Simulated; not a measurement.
**Question.** FeBiO$_{3}$ in space group R3c (No. 161; Fe on 6a, Bi on 6a, O on 18b) is relaxed with r²SCAN in a plane-wave PAW code. What lattice parameters of the conventional cell result?

**Answer.** a = 5.578 Å, c = 13.867 Å.

These are the values of the symmetrised cell.

**Question.** Give the free coordinates with the occupied sites.

**Answer.** In one choice of origin and axes:

```
atom  site  symmetry       x       y       z
----  ----  --------  ------  ------  ------
Fe      6a        3.  0.0000  0.0000  0.2218
Bi      6a        3.  0.0000  0.0000  0.4999
O      18b         1  0.3155  0.2244  0.1184
```

**Question.** Is it a metal or does it have a gap at this level?

**Answer.** A gap of 1.93 eV, indirect.

Symmetry was held in the r²SCAN relaxation, as lowered by the spin order. Spin order of the final state: antiferromagnetic, chosen from 4 collinear starts compared on coarse meshes (ties went to the first, and starts can fall back to one state), not a proven ground state. Textbook magnetic order: antiferromagnetic. Other orbital occupations within this spin state were not tried. No Hubbard U is applied. Scalar-relativistic: spin–orbit coupling is off unless named, which matters more the heavier the elements.

Potentials: the earlier of the program's two PAW sets.
